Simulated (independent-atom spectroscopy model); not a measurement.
Model calculation of the angle-resolved photoelectron peak ratio of a uniform film on a substrate, with effective attenuation lengths from TPP-2M inelastic mean free paths (nominal band gaps) corrected for elastic scattering by the single-scattering albedo, Dirac-Hartree-Slater cross sections, magic-angle geometry in the dipole approximation. Angles are from the surface normal. Film Au (18.05 g/cm³) on InP (4.81 g/cm³), photon energy 9251.7 eV, peaks Au 3p3/2 (film) and In 2p3/2 (substrate).

Attenuation lengths: 4.72 nm for the film peak in the film, 4.07 nm for the substrate peak in the film and 8.48 nm in the substrate.

Question: The model is R = R∞·[1 − exp(−d/(L_f cos θ))]/exp(−d/(L_s cos θ)), with L_f and L_s the lengths of the film and substrate peaks in the film, and R∞ = 1.526 the ratio of the two bulk signals. How thick is the film?

```csv
emission angle (°),film/substrate ratio
0,0.416
10,0.423
20,0.447
30,0.492
40,0.570
45,0.628
50,0.707
55,0.817
```

Answer: d = 1.1 nm. At normal emission 1 − exp(−d/L_f) = 0.208 and exp(−d/L_s) = 0.763, which gives R ≈ 0.416.
